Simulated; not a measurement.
An input:

Input:
```yaml
crystal:
  lattice:
    - [0.0, 3.0662917392, 3.0662917392]
    - [3.0662917392, 0.0, 3.0662917392]
    - [3.0662917392, 3.0662917392, 0.0]
  atoms:
    - { symbol: Ga, position: [0.0, 0.0, 0.0] }
    - { symbol: Sb, position: [0.25, 0.25, 0.25] }
kpoints:
  mp_grid: { grid: [8, 8, 8] }
  band_path:
    path:
      - [[0.0, 0.0, 0.0], [0.5, 0.0, 0.5], [0.625, 0.25, 0.625]]  # Γ-X-U
      - [[0.375, 0.375, 0.75], [0.0, 0.0, 0.0], [0.5, 0.5, 0.5], [0.5, 0.25, 0.75], [0.5, 0.0, 0.5]]  # K-Γ-L-W-X
      - [VBM, CBM]
    npoints: 18
hamiltonian:
  xc: r2scan
  pseudopotentials: { paw: { folder: ./paw }, kind: paw }
scf:
  n_extra_bands: 8
  convergence: { dr2_threshold: 0.0000000001 }
  occupations: { method: fixed }
checkpoint: { write: static.run }
output:
  forces: true
  stress: true
  eigenvalues: true
  cutoff_correction: 700 eV
  dos:
    e_range: [-15.0, 12.0]
    de: 0.05
    nscf_kmesh: { grid: [12, 12, 12] }
    projected: { site_lists: { cell: [Ga, Sb] } }
```

Task: How many symmetry operations and irreducible k-points will the run report?

Result: 24 operations, 29 of 512 k-points.

Task: With a cutoff of 500 eV, how many plane waves at Γ?

Result: 1459.

It took roughly 50 core-seconds on shared server cores.

Space group F-43m (zinc blende). Symmetry was held in the r²SCAN relaxation. Scalar-relativistic: spin–orbit coupling is off unless named, which matters more the heavier the elements.

Potentials: the earlier of the program's two PAW sets. The files were generated under PBE; for other functionals the program regenerates the frozen cores, and for LDA and PBEsol the local potential too.

The program is a plane-wave DFT code.
